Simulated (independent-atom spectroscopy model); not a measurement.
Microprobe k-ratios of PrFe₂Ge₂

Material: PrFe₂Ge₂, density 7.623 g/cm³ (from a cell in the Crystallography Open Database). Simulated microprobe data: single-scattering Monte Carlo (8000 tracks, Dirac elastic cross sections, Joy-Luo stopping), k-ratios against notional pure-element standards, absorption on the way out, no fluorescence or Coster-Kronig feeding. H to Be give no line.

Beam 20 keV at normal incidence, take-off angle 52.5°.

```tsv
line	mass share (%)	k-ratio	k / mass fraction	escaping fraction	mean depth (nm)
Pr Lα	35.4	0.332	0.94	0.93	320
Fe Kα	28.1	0.291	1.04	0.94	310
Ge Lα	36.5	0.167	0.46	0.29	380
```

Run: 1.1 s of CPU time on 1 thread of Intel(R) Xeon(R) Processor @ 2.60GHz (shared host), peak memory 0.87 GiB. The time includes the standards where they had not yet been cached.
